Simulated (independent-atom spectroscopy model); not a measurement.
Ba₃LiRu₂O₉: electron backscattering and penetration

Material: Ba₃LiRu₂O₉, density 5.921 g/cm³ (from a DFT-relaxed cell). Monte Carlo simulation with 6000 electron tracks, free-atom Dirac elastic cross sections and the Joy-Luo stopping power; no straggling, secondaries or channelling.

Input settings:

```yaml
task: "sem"
elements: ["Ba", "Li", "Ru", "O"]
counts: [3, 1, 2, 9]
density: 5.921   # g/cm^3
beam_energy: [5, 30, 50]   # keV
tilt: 0   # deg
```

Beam tilt 0° from the normal.

```tsv
beam (keV)	backscatter coefficient	mean exit energy / beam energy	depth holding 99 % of tracks (nm)	median deposition depth (nm)	radius holding 90 % of exits (nm)
5	0.32	0.70	180	55	89
30	0.36	0.71	3000	930	1700
50	0.37	0.72	7100	2100	4100
```

Run: 2.8 s of CPU time on 1 thread of Intel(R) Xeon(R) Processor @ 2.60GHz (shared host), peak memory 0.87 GiB.
